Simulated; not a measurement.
A generated cell, not matched to a known phase here, of TaV₃: P4/mmm (No. 123), tP4; a = b = 3.081 Å, c = 6.203 Å, α = β = γ = 90.00°; Ta 1a (0.000, 0.000, 0.000); V 2h (0.500, 0.500, 0.268); V 1b (0.000, 0.000, 0.500). All values below come from PBE (plane waves to 420 eV, PAW, scalar-relativistic). Element references, the lowest calculated here: Ta (Im-3m), V (Im-3m).

Task: Estimate the formation energy of this P4/mmm form of TaV3 from the elements that PBE returns for this input.

Result: 0.03 eV/atom.

Task: How does this cell stand against the other phases calculated?

Result: It lies 0.03 eV/atom above their hull: TaV3 → Ta + 3 V (V Im-3m, Ta Im-3m) releases that much. A lower structure of this composition may exist.

This is the hull of the energies calculated here, no anion corrections; phases that were not calculated are missing from it. Values are rounded to 0.01 eV/atom. Not shown to be the ambient phase of their composition (a lower form may be missing, and a cell relaxed within its start's symmetry can be a saddle point): TaV3 (P4/mmm). Spin-orbit coupling is missing from these energies, which matters for elements this heavy. The compounds carry no spin polarisation.
